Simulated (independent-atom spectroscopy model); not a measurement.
X-ray reflectivity of Ag / ZnSe / In₂O₃ / Al₂O₃

Calculated: specular X-ray reflectivity by Parratt recursion with Névot-Croce roughness and Henke factors; no beam divergence or background; θ is the grazing angle of incidence, not 2θ. Photon energy 10000 eV; layers from the top.

```
layer  density (g/cm³)  thickness (nm)  roughness of its top (nm)
   Ag            10.34             2.1                       0.56
 ZnSe             4.75            41.4                       0.56
In₂O₃             6.93            39.8                       0.13
Al₂O₃             3.95       substrate                       0.96
```

(θ (°), log₁₀ R): (0.060, -0.01), (0.070, -0.02), (0.080, -0.02), (0.090, -0.02), (0.100, -0.02), (0.110, -0.03), (0.120, -0.03), (0.130, -0.03), (0.140, -0.04), (0.150, -0.04), (0.160, -0.05), (0.170, -0.05), (0.180, -0.06), (0.190, -0.07), (0.200, -0.08), (0.210, -0.09), (0.220, -0.13), (0.230, -0.20), (0.240, -0.37), (0.250, -0.34), (0.260, -0.52), (0.270, -0.99), (0.280, -0.46), (0.290, -0.53), (0.300, -0.98), (0.310, -1.24), (0.320, -0.85), (0.330, -0.79), (0.340, -0.92), (0.350, -1.00), (0.360, -1.34), (0.370, -1.34), (0.380, -1.09), (0.390, -1.13), (0.400, -1.16), (0.410, -1.17), (0.420, -1.41), (0.430, -1.65), (0.440, -1.43), (0.450, -1.35)

The reflectivity stays below one half from 0.24° on. Away from its ends the grid shows 5 minima deeper than 0.02 in log₁₀ R, and log₁₀ R is -1.3 at 0.45°.
